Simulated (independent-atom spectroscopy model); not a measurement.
## Angle-resolved photoemission from 8.1 nm La on Si

Calculated: angle-resolved photoelectron peak ratio of a uniform film on a substrate, with effective attenuation lengths from TPP-2M inelastic mean free paths (nominal band gaps) corrected for elastic scattering by the single-scattering albedo, Dirac-Hartree-Slater cross sections, magic-angle geometry in the dipole approximation. Angles are from the surface normal. Film La (6.14 g/cm³) on Si (2.33 g/cm³), photon energy 9251.7 eV, peaks La 2p3/2 (film) and Si 1s (substrate).

Attenuation lengths: 5.14 nm for the film peak in the film, 9.37 nm for the substrate peak in the film and 12.1 nm in the substrate.

The ratio is R = R∞·[1 − exp(−d/(L_f cos θ))]/exp(−d/(L_s cos θ)), with L_f and L_s the first two lengths and R∞ = 2.597 the ratio of the bulk signals, which holds the third.

```tsv
emission angle (°)	film/substrate ratio
0	4.89
10	4.99
20	5.30
30	5.91
40	7.00
45	7.87
50	9.11
55	11.0
```
